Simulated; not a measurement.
Data:

HfO$_{2}$ (rutile)

```
HfO2
1.0
    4.83011     0.00000     0.00000
    0.00000     4.83011     0.00000
    0.00000     0.00000     3.20974
Hf O
2 4
Direct
  0.00000   0.00000   0.00000
  0.50000   0.50000   0.50000
  0.19497   0.80503   0.50000
  0.80503   0.19497   0.50000
  0.69497   0.69497   0.00000
  0.30503   0.30503   0.00000
```

The volume is varied about the relaxed value V₀ at fixed cell shape. The atoms relax within the cell's symmetry.

Computed with PBEsol (plane waves to 420 eV, PAW, scalar-relativistic). k mesh 7×7×10 (Γ-centred), Fermi-Dirac smearing 0.05 eV. Energies are smeared free energies. Stress and pressure are positive under compression. With the shape held, the modulus is that of even scaling; a crystal free to change shape is softer. HfO2 is run without spin polarisation. HfO2 was relaxed with its symmetry unable to fall. Spin-orbit coupling is left out, though Hf is heavy. This structure of HfO2 comes from the Materials Project and wasn't matched to a measured cell, so whether it has been observed is unchecked; the measured ambient cells at hand have space group No. 14 or 225. The zero of ΔE is the relaxed starting cell.

The scan covers V/V₀ from 0.840 to 1.160 in 9 points.

Q: What is the fitted pressure derivative B₀′?

A: 4.3.

Q: What bulk modulus at fixed cell shape B₀ follows from a third-order Birch-Murnaghan fit?

A: 224 GPa.

(Under strain, the slope of the energy per volume gives the stress and its curvature an elastic modulus.)
